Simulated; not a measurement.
CdS (zinc blende, F-43m) under volume change, HSE06 in a plane-wave PAW code, scaled uniformly.

```json
[
 {"V (Å³/atom)": "23.197", "E − E(relaxed) (meV/atom)": "45.5", "P (GPa)": "6.91", "gap on the k-mesh (eV)": "2.32"},
 {"V (Å³/atom)": "23.962", "E − E(relaxed) (meV/atom)": "19.1", "P (GPa)": "4.22", "gap on the k-mesh (eV)": "2.25"},
 {"V (Å³/atom)": "24.726", "E − E(relaxed) (meV/atom)": "4.5", "P (GPa)": "1.93", "gap on the k-mesh (eV)": "2.17"},
 {"V (Å³/atom)": "25.491", "E − E(relaxed) (meV/atom)": "0.0", "P (GPa)": "-0.01", "gap on the k-mesh (eV)": "2.10"},
 {"V (Å³/atom)": "26.256", "E − E(relaxed) (meV/atom)": "4.0", "P (GPa)": "-1.65", "gap on the k-mesh (eV)": "2.02"},
 {"V (Å³/atom)": "27.020", "E − E(relaxed) (meV/atom)": "15.3", "P (GPa)": "-3.05", "gap on the k-mesh (eV)": "1.95"},
 {"V (Å³/atom)": "27.785", "E − E(relaxed) (meV/atom)": "32.7", "P (GPa)": "-4.23", "gap on the k-mesh (eV)": "1.87"}
]
```

Problem. What does a third-order Birch–Murnaghan fit give for V₀, B₀ and B′?

Solution. V₀ = 25.49 Å³/atom, B₀ = 59.4 GPa, B′ = 4.5.

Problem. How does the gap respond to pressure near equilibrium?

Solution. dE_g/d ln V ≈ -2.5 eV, so dE_g/dP = −(dE_g/d ln V)/B₀ ≈ 42 meV/GPa (for the gap sampled on this mesh).

The HSE06 relaxation kept the symmetry of its start. Spin–orbit coupling is left out wherever it is not named.

Potentials: the later of the program's two PAW sets.
